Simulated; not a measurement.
One crystal and one scan (scan of one atom of the cell) at two levels, PBE-D3(BJ) (plane waves to 420 eV, PAW, scalar-relativistic) and r2SCAN+rVV10 (plane waves to 500 eV, PAW, scalar-relativistic), each from its own relaxed cell and on its own mesh.

The crystal is TiS₂ (CdI2 type); one S atom of a 6-atom cell moves by s along Cartesian x, with its periodic images.

Energies are smeared free energies. TiS2 is run without spin polarisation. TiS2 was relaxed with its symmetry unable to fall. With partly filled bands, energies and forces of such displacements shift with the k mesh and the smearing. Both scans cover s from -0.240 to 0.240 Å.

| quantity | run 1 | run 2 |
|---|---|---|
| Lattice constant a (Å) | 3.410 | 3.361 |
| Lattice constant c (Å) | 5.741 | 5.522 |
| Relaxed volume (Å³/atom) | 19.27 | 18.00 |
| Energy at s = 0.240 Å (meV/cell) | 199 | 196 |
| Force along the line at s = -0.240 Å (eV/Å) | 1.648 | 1.625 |
| Force constant k = d²E/ds² at s = 0 (finite differences) (eV/Å²) | 6.74 | 6.67 |

Q: Which run is which level?

A: Run 2 is PBE-D3(BJ), run 1 is r2SCAN+rVV10. PBE-D3(BJ) gives the lower value for: lattice constant a; lattice constant c; relaxed volume. They agree on: energy at s = 0.240 Å (within 1.5 %); force along the line at s = -0.240 Å (within 1.5 %); force constant k = d²E/ds² at s = 0 (within 1.5 %). (PBE-D3(BJ)) At this level the bands of TiS2 touch or barely overlap. Both give the same shape of the curve: a single well with its minimum at or next to zero displacement.

(For displaced atoms, the force is minus the slope of the energy, and its curvature is a force constant, which sets phonon frequencies.)
